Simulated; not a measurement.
hypothetical Nb (diamond)

```cif
data_Nb8
_chemical_formula_sum 'Nb8'
_space_group_name_H-M_alt 'Fd-3m :1'
_space_group_IT_number 227
_space_group_name_Hall 'F 4d 2 3 -1d'
_cell_length_a 5.90536
_cell_length_b 5.90536
_cell_length_c 5.90536
_cell_angle_alpha 90.000
_cell_angle_beta 90.000
_cell_angle_gamma 90.000
loop_
_atom_site_label
_atom_site_type_symbol
_atom_site_symmetry_multiplicity
_atom_site_Wyckoff_symbol
_atom_site_fract_x
_atom_site_fract_y
_atom_site_fract_z
_atom_site_occupancy
Nb1 Nb 8 b 0.50000 0.50000 0.50000 1
```
(The calculation used a cell of 2 atoms; values per cell refer to that cell.)

E(V) scan at fixed shape, V₀ the volume above. Symmetry pins the atoms to their sites.

Computed with PBE (plane waves to 420 eV, PAW, scalar-relativistic). k mesh 14×14×14 (Γ-centred), Fermi-Dirac smearing 0.05 eV. E stands for the smeared free energy. Stress and pressure are positive under compression. Nb is run without spin polarisation. Nb was placed on the diamond prototype; in this space group it isn't among the measured cells at hand, so it is a hypothetical phase, unless it forms under other conditions; the measured ambient cells at hand have space group No. 229. Nb was relaxed with its symmetry unable to fall. The zero of ΔE is the relaxed starting cell.

The scan covers V/V₀ from 0.940 to 1.060 in 11 points.

What is ΔE at V/V₀ = 1.060?

17 meV/atom.

What pressure does the cell carry at V/V₀ = 0.940?

4.8 GPa.

What is ΔE at V/V₀ = 0.940?

22 meV/atom.

(Under strain, the slope of the energy per volume gives the stress and its curvature an elastic modulus.)
